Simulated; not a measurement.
# C started on a Ti site in cubic perovskite SrTiO3, 40 atoms, charge +1

The calculation used DFT, PBEsol, PAW, plane waves.

Command:

```sh
dft run in.yaml --threads 2 --pin off --max-ram 19000MiB --runs-dir r --events-out ev --progress --plain --backend cuda --devices 0, --max-vram 18GiB
```

The input less its lattice and atoms (starting moments on atoms near the defect: 1 μB in all):

```yaml
crystal:
  symmetry: { detect: false }
kpoints:
  mp_grid: { grid: [1, 1, 1], shift: [0.25, 0.25, 0.25] }
hamiltonian:
  xc: pbesol
total_charge: 1
magnetization:
  spin_polarized: true
scf:
  occupations: { method: fermi_dirac, width: 0.01 }
relax:
  f_tol: 0.03
  max_steps: 80
  escape_saddle: false
  adjacent_minimum: "off"
output:
  forces: true
  eigenvalues: true
  populations: true
  charged_corrections: { epsilon: 300 }
```

Start:

```
Sr C Ti O
1.0
     7.78282    0.00000    0.00000
     0.00000    7.78282    0.00000
     0.00000    0.00000    7.78282
Sr C Ti O
8 1 7 24
Direct
  0.99874 0.00094 0.00159
  0.99971 0.00034 0.50050
  0.00225 0.49646 0.99976
  0.00111 0.49669 0.49727
  0.50401 0.99902 0.99818
  0.49504 0.00425 0.50416
  0.50065 0.49845 0.99827
  0.49803 0.49993 0.49781
  0.24927 0.25567 0.25621
  0.25152 0.24988 0.75122
  0.24691 0.74762 0.25197
  0.24879 0.75080 0.75200
  0.74853 0.24832 0.24956
  0.75069 0.25086 0.75094
  0.75327 0.75193 0.24712
  0.74880 0.74659 0.75244
  0.24450 0.24829 0.99633
  0.24869 0.24974 0.50109
  0.25357 0.74791 0.99675
  0.25174 0.74724 0.49934
  0.74981 0.24515 0.00133
  0.75087 0.24910 0.50060
  0.75375 0.74909 0.00101
  0.75273 0.75031 0.50056
  0.99909 0.25233 0.24868
  0.99885 0.25182 0.74557
  0.99927 0.75151 0.25013
  0.00105 0.74583 0.74677
  0.49754 0.25169 0.24443
  0.49930 0.24765 0.74797
  0.50109 0.75091 0.25246
  0.49811 0.75096 0.75464
  0.25036 0.00034 0.25009
  0.24742 0.99810 0.74953
  0.25081 0.49601 0.24602
  0.24502 0.50118 0.75184
  0.74775 0.99994 0.25281
  0.75212 0.99529 0.74981
  0.75497 0.50514 0.24834
  0.75012 0.49587 0.75446
```

Steps:

| step | energy less the first (eV) | largest force component (eV/Å) |
| --- | --- | --- |
| start | 0.000 | 2.977 |
| 1 | -0.763 | 2.225 |
| 2 | -2.026 | 3.647 |
| 3 | -3.189 | 3.351 |
| 4 | -4.419 | 3.347 |
| 5 | -5.910 | 4.170 |
| 6 | -7.123 | 4.101 |
| 7 | -7.933 | 4.122 |
| 8 | -8.405 | 0.329 |
| 9 | -8.490 | 0.359 |
| 10 | -8.525 | 0.106 |
| 11 | -8.534 | 0.036 |
| 12 | -8.539 | 0.041 |
| 13 | -8.540 | 0.023 |

A structure on the way, about -7.93 eV from the start:

```
Sr C Ti O
1.0
     7.78282    0.00000    0.00000
     0.00000    7.78282    0.00000
     0.00000    0.00000    7.78282
Sr C Ti O
8 1 7 24
Direct
  0.00616 0.00773 0.00693
  0.00141 0.00167 0.49760
  0.00190 0.49352 0.99962
  0.99196 0.50223 0.50415
  0.49248 0.00583 0.00388
  0.49590 0.99861 0.50236
  0.49762 0.49749 0.99553
  0.51327 0.51167 0.51583
  0.32190 0.32041 0.32078
  0.24945 0.24932 0.76450
  0.24888 0.76673 0.25125
  0.24851 0.74672 0.74884
  0.75791 0.24893 0.25164
  0.75076 0.24887 0.74731
  0.74894 0.74676 0.24697
  0.74928 0.75389 0.75212
  0.24835 0.24683 0.98026
  0.25884 0.25462 0.46483
  0.24852 0.73527 0.99735
  0.24895 0.73577 0.49766
  0.74373 0.24821 0.00136
  0.74569 0.25118 0.49634
  0.74966 0.75020 0.00068
  0.74969 0.74849 0.49960
  0.98739 0.24518 0.24681
  0.99663 0.24963 0.73646
  0.99717 0.73837 0.24959
  0.99854 0.74648 0.74851
  0.45564 0.26206 0.26266
  0.50037 0.24729 0.73787
  0.50033 0.73811 0.24896
  0.49951 0.75001 0.75008
  0.24832 0.97961 0.24864
  0.24760 0.99627 0.73457
  0.25558 0.46215 0.25152
  0.24996 0.49787 0.73728
  0.74361 0.00119 0.25110
  0.74987 0.99911 0.74816
  0.74736 0.49631 0.24898
  0.74815 0.49848 0.75100
```

End:

```xyz
40
Lattice="7.7828 0.0000 0.0000 0.0000 7.7828 0.0000 0.0000 0.0000 7.7828" Properties=species:S:1:pos:R:3 pbc="T T T"
Sr    0.0454    0.0338    0.1137
Sr    0.0420    0.0269    3.8298
Sr    0.0633    3.8112    0.0638
Sr    0.0257    3.8806    3.8899
Sr    3.8064    0.0685    0.0694
Sr    3.8836    0.0376    3.8967
Sr    3.9187    3.9176    7.7774
Sr    4.0399    4.0299    4.0617
C     2.5201    2.5591    2.4126
Ti    1.9441    1.9415    5.9185
Ti    1.9725    5.9016    1.9837
Ti    1.9621    5.8385    5.8378
Ti    5.9097    1.9549    1.9784
Ti    5.8426    1.9569    5.8393
Ti    5.8279    5.8292    1.9707
Ti    5.8973    5.8962    5.8967
O     1.7908    1.7705    7.6259
O     2.1287    2.1513    3.5700
O     1.9356    5.8139    7.7657
O     1.9234    5.6140    3.8771
O     5.7969    1.9136    7.7644
O     5.6345    1.9394    3.8726
O     5.8203    5.8360    7.7803
O     5.8499    5.8287    3.8888
O     7.6323    1.8491    2.0178
O     7.7566    1.9295    5.6012
O     7.7633    5.7419    1.9169
O     7.7800    5.8235    5.8429
O     3.5911    2.0671    1.8842
O     3.8623    1.9095    5.8339
O     3.8745    5.6745    1.9399
O     3.8852    5.8408    5.8351
O     1.9707    7.6280    2.0423
O     1.9187    7.7525    5.5884
O     1.9603    3.5907    1.8711
O     1.9288    3.8594    5.8559
O     5.6515    7.7539    1.9287
O     5.8447    7.7770    5.8229
O     5.7894    3.8653    1.9181
O     5.8333    3.8797    5.8517
```

The run converged.

Time: 2.2 min of wall time on one NVIDIA H100 with 2 processor threads, on a host shared with other runs; peak host memory 1.2 GiB.

(1) How much energy did the relaxation gain, and which atom moved most?

The moment started at 1 μB and ended at 1.0 μB; no other spin state is shown. The one k point has no symmetry partners, which can distort the end along one axis.

## Answers

(1) 8.54 eV in 13 steps, from a start with small random displacements (the gain also holds any tilting of the ideal host); atom 9 (C) moved 0.91 Å, the median atom 0.10 Å (drift of the whole cell removed).
